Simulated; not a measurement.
Input:

GaN:
Space group F-43m (No. 216); a = b = c = 4.4984 Å, α = β = γ = 90.00°

```tsv
atom	site	symmetry	x	y	z
Ga	4a	-43m	0.0000	0.0000	0.0000
N	4d	-43m	0.7500	0.7500	0.7500
```
(The calculation used a cell of 2 atoms; values per cell refer to that cell.)

This is the PBEsol-relaxed structure.

All from DFT-PBEsol with PAW potentials, unless another level is named. Give the hole effective mass, band 2 of 3 at the edge.

0.86 along [100], 0.86 along [110], 1.9 along [111] (mₑ).

Give the band gap.

1.70 eV (direct).

And the hole effective mass, band 3 of 3 at the edge?

0.16 along [100], 0.14 along [110], 0.13 along [111] (mₑ).

And the formation energy from the elements (no fitted shifts)?

-0.57 eV/atom.

Predict the electron effective mass.

0.15 mₑ (isotropic).

Symmetry was held in the PBEsol relaxation. The references are the lowest solids computed at this level, not always the standard phases (solids in place of the gases). Spin–orbit coupling is left out wherever it is not named.

Potentials: the earlier of the program's two PAW sets. The files were generated under PBE; for other functionals the program regenerates the frozen cores, and for LDA and PBEsol the local potential too.
